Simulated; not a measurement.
# Data sheet: CaGaN (DFT)

CaGaN:
```
CELL_PARAMETERS angstrom
      3.52898     0.00000     0.00000
      0.00000     3.52898     0.00000
      0.00000     0.00000     7.47720
ATOMIC_POSITIONS crystal
  Ga 0.00000 0.50000 0.08228
  Ga 0.50000 0.00000 0.91772
  Ca 0.00000 0.50000 0.64874
  Ca 0.50000 0.00000 0.35126
  N  0.00000 0.50000 0.32915
  N  0.50000 0.00000 0.67085
```

Space group P4/nmm (No. 129); conventional cell a = 3.529 Å, b = 3.529 Å, c = 7.477 Å, α = 90.00°, β = 90.00°, γ = 90.00°.

Method: DFT-PBEsol with PAW potentials. The cell and atoms are relaxed at this level. Other levels are named where they apply.

**Cell and energy**

```json
{
 "volume_per_atom": "15.52 Å³",
 "density": "4.42 g/cm³",
 "Formation energy from the elements (no fitted shifts)": "-800 meV/atom"
}
```

**Electronic structure**

```json
{
 "electronic_character": "metallic (no gap)",
 "Density of states at the Fermi level": "0.15 states/eV per atom (mean over ±0.08 eV)",
 "Gap with spin–orbit coupling": "none (metallic)"
}
```

**Mechanics**

```json
{
 "Bulk modulus (Birch–Murnaghan fit)": "83.6 GPa",
 "Pressure derivative B′": "4.8"
}
```

**Charges**

```json
{
 "bader_charges": "Ga +0.28, Ca +1.40, N -1.67 e"
}
```

The workflow started from an entry of the Crystallography Open Database (COD). Its standing as an ambient phase is unchecked. The PBEsol relaxation kept the symmetry of its start; whether a distortion lowers the energy is not shown. The references are the lowest solids computed at this level, not always the standard phases (solids in place of the gases). Scalar-relativistic: spin–orbit coupling is off unless named, which matters more the heavier the elements.

Potentials: the later of the program's two PAW sets.
